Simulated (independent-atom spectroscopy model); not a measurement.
Bi₂S₂O: photoelectron survey

Material: Bi₂S₂O, density 7.531 g/cm³ (from a DFT-relaxed cell). Simulated without chemical shifts from Dirac-Slater cross sections, dipole angular factors and TPP-2M paths; analyser transmission is flat. The TPP-2M gap parameter is set to 0, which shortens the paths if the solid is an insulator. At this photon energy non-dipole terms are ignored and TPP-2M is extrapolated. Listed are full shells bound by more than 14 eV, with kinetic energy above 150 eV and area above 1 % of the strongest (a doublet is listed only if both partners pass the cuts on binding and kinetic energy, and then whole if its stronger partner passes 1 %); Auger lines and the 2s levels of N, O and F are left out, and shallow levels are bands in real solids.

Conditions: photon energy 5414.7 eV, 90° between source and analyser.

Peaks as binding energy (eV) (assignment, relative intensity): 23.8 (Bi 5d5/2, 4.0), 26.9 (Bi 5d3/2, 3.1), 92.6 (Bi 5p3/2, 6.1), 119.0 (Bi 5p1/2, 3.3), 157.0 (Bi 4f7/2, 6.0), 159.3 (Bi 5s, 3.0), 162.3 (Bi 4f5/2, 4.9), 230.9 (S 2s, 2.9), 440.1 (Bi 4d5/2, 29.1), 464.0 (Bi 4d3/2, 22.0), 532.0 (O 1s, 1.5), 678.8 (Bi 4p3/2, 28.7), 805.2 (Bi 4p1/2, 14.3), 939.0 (Bi 4s, 11.5), 2472.0 (S 1s, 29.0), 2580.0 (Bi 3d5/2, 100.0), 2688.0 (Bi 3d3/2, 72.1), 3177.0 (Bi 3p3/2, 61.4), 3696.0 (Bi 3p1/2, 23.0), 3999.0 (Bi 3s, 14.3).
